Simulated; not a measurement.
AgW (CsCl type), relaxed with r²SCAN (plane waves, PAW): a = b = c = 3.1942 Å, α = β = γ = 90.00°.

```
Item                  Value
--------------------  -----
ΔH_f (eV/atom)         1.29
B₀ by P(V) fit (GPa)    218
```

Task: The same phase is relaxed and computed with PBEsol in the same code. What are the cell and these values now?

Result: a = 3.1762 Å, b = 3.1762 Å, c = 3.1762 Å, α = 90.00°, β = 90.00°, γ = 90.00°.

ΔH_f (eV/atom): 1.14
B₀ by P(V) fit (GPa): 225

Typed or built starts, not in the databases checked: AgW, CsCl type. Unstable at this level: AgW, CsCl type with r²SCAN; AgW, CsCl type with PBEsol. All cells were relaxed under the symmetry of their starts (and spin orders); stability against distortions was not tested throughout. Rows with no word on spin ran without spin polarisation. Spin–orbit coupling is left out wherever it is not named.

Potentials: the earlier of the program's two PAW sets. The files were generated under PBE; for other functionals the program regenerates the frozen cores, and for LDA and PBEsol the local potential too.

The program is a plane-wave DFT code.

Formation energies count from the lowest solids of the elements computed at the same level, not from gases.
